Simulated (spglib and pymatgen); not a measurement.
# MoSeS: one structure

This cell was written in a non-standard basis with a shifted origin.

```
MoSeS
1.0
   28.43151   -10.01657    19.20706
   27.41781    -7.95606    21.50717
   25.22348    -8.92189    23.70168
Mo S Se
4 4 4
Direct
  0.52111   0.89911   0.02529
  0.29194   0.46161   0.12945
  0.66734   0.08621   0.50485
  0.14651   0.27371   0.65069
  0.00161   0.41861   0.50579
  0.29101   0.12921   0.79519
  0.91551   0.50471   0.41969
  0.37701   0.04321   0.88119
  0.90154   0.85201   0.73905
  0.43264   0.32091   0.27015
  0.52694   0.22661   0.36445
  0.80724   0.94631   0.64475
```

Problem. Find the space group, the conventional cell and the occupied Wyckoff positions.

Solution. Trigonal, point group 3m, Pearson symbol hP12; the primitive cell holds 12 atoms. Sites, in one of the equivalent choices of origin:

Space group P3m1 (No. 156); a = b = 3.2502 Å, c = 35.5954 Å, α = β = 90.00°, γ = 120.00°

```tsv
atom	site	symmetry	x	y	z
Mo	1a	3m.	0.0000	0.0000	0.0943
Mo	1a	3m.	0.0000	0.0000	0.4697
Mo	1b	3m.	0.3333	0.6667	0.2822
Mo	1b	3m.	0.3333	0.6667	0.6568
Se	1a	3m.	0.0000	0.0000	0.3293
Se	1a	3m.	0.0000	0.0000	0.7039
Se	1a	3m.	0.0000	0.0000	0.2350
Se	1a	3m.	0.0000	0.0000	0.6096
S	1b	3m.	0.3333	0.6667	0.0512
S	1b	3m.	0.3333	0.6667	0.4267
S	1b	3m.	0.3333	0.6667	0.1373
S	1b	3m.	0.3333	0.6667	0.5127
```

Structure: Materials Project mp-1027580, relaxed with DFT. By spglib and pymatgen, symprec 0.01 Å.
